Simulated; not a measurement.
An input:

Input:
```yaml
crystal:
  lattice:
    - [-3.1214838808, 3.1214838808, 3.1214838808]
    - [3.1214838808, -3.1214838808, 3.1214838808]
    - [3.1214838808, 3.1214838808, -3.1214838808]
  atoms:
    - { symbol: Cs, position: [0.0, 0.0, 0.0] }
kpoints:
  mp_grid: { grid: [9, 9, 9] }
  band_path:
    path:
      - [[0.0, 0.0, 0.0], [0.5, -0.5, 0.5], [0.0, 0.0, 0.5], [0.0, 0.0, 0.0], [0.25, 0.25, 0.25], [0.5, -0.5, 0.5]]  # Γ-H-N-Γ-P-H
      - [[0.25, 0.25, 0.25], [0.0, 0.0, 0.5]]  # P-N
    npoints: 18
hamiltonian:
  xc: r2scan
  dispersion: d4
  pseudopotentials: { paw: { folder: ./paw }, kind: paw }
scf:
  n_extra_bands: 8
  convergence: { dr2_threshold: 0.0000000001 }
  occupations: { method: gaussian, width: 0.1 }
checkpoint: { write: metal.run }
output:
  forces: true
  stress: true
  eigenvalues: true
  cutoff_correction: 700 eV
  dos:
    e_range: [-15.0, 12.0]
    de: 0.05
    nscf_kmesh: { grid: [14, 14, 14] }
    projected: { site_lists: { cell: [Cs] } }
```

**Question.** How many symmetry operations and irreducible k-points will the run report?

**Answer.** 48 operations, 35 of 729 k-points.

**Question.** With a cutoff of 500 eV, how many plane waves at Γ?

**Answer.** 3055.

It took about 24 core-seconds (a rough figure) on shared server cores.

Space group Im-3m (bcc (W type)). The r²SCAN+D4 relaxation kept the symmetry of its start. The pairwise dispersion correction was not fitted to metals. Spin–orbit coupling is left out wherever it is not named.

Potentials: the earlier of the program's two PAW sets. The files were generated under PBE; for other functionals the program regenerates the frozen cores, and for LDA and PBEsol the local potential too.

The program is a plane-wave DFT code.
